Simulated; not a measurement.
The computed numbers are results of PBE+U (U_eff = 6 eV on X's open shell), scalar-relativistic (collinear spin) in a plane-wave PAW code at 420 eV, Γ-centred 10×10×10 mesh, 0.05 eV Gaussian smearing; PAW files: the program's generated set soft_2.

A crystal of composition XO, relaxed at this level of theory, gives this pattern between 10° and 80°.

Cu Kα1 powder pattern (kinematic, no thermal factors).
| 2θ (°) | relative intensity |
| --- | --- |
| 29.43 | 85 |
| 42.10 | 100 |
| 52.20 | 24 |
| 61.06 | 16 |
| 69.22 | 32 |
| 76.95 | 32 |

Problem. Which lattice and cell does the pattern come from?

Solution. Cubic, space group Pm-3m (No. 221), a = 3.033 Å, b = 3.033 Å, c = 3.033 Å, α = 90.00°, β = 90.00°, γ = 90.00°. The line positions fix the lattice at most, not the space group, and lines under 1 % of the strongest aren't listed; this is the group of the computed cell.

A compound XO has these computed properties.

* Band gap: zero (metallic)
* Density of states at the Fermi level: 0.28 states/(eV·atom)
* Magnetic state: ferromagnetic
* Site spin moments: X 7.18 μB
* Spin moment of the cell: 7.51 μB
* Bader charges: X 1.36; O -1.36 e
* f electrons (orthogonalised atomic orbitals): X 7.03
* Bulk modulus (Birch–Murnaghan): 132 GPa
* Pressure derivative B0′: 5.2

Sites: X on 1a, O on 1b.

Problem. Which element is X?
A. Sm
B. Eu
C. Gd
D. Dy

Solution. C. X is Gd, so the compound is GdO.

This is a trial structure; measured cells of the compound in the Crystallography Open Database are in space group F-43m.

These numbers lack spin–orbit coupling. The run wasn't fully tested for a lower electronic state. Site moments are of spin, integrated over atomic spheres.

Time and hardware: 8 of the runs behind this (inputs of 2 atoms) took 3.7 to 11 s of wall time each (median 5.7 s), on 2 threads of Arm Neoverse V2. Launch command: `dft run input.yaml --threads 2 --pin off --max-ram 2662MiB --backend cpu --events-out ev --progress --plain --runs-dir out`. The hosts were shared, so the times are rough. The program was a development build.
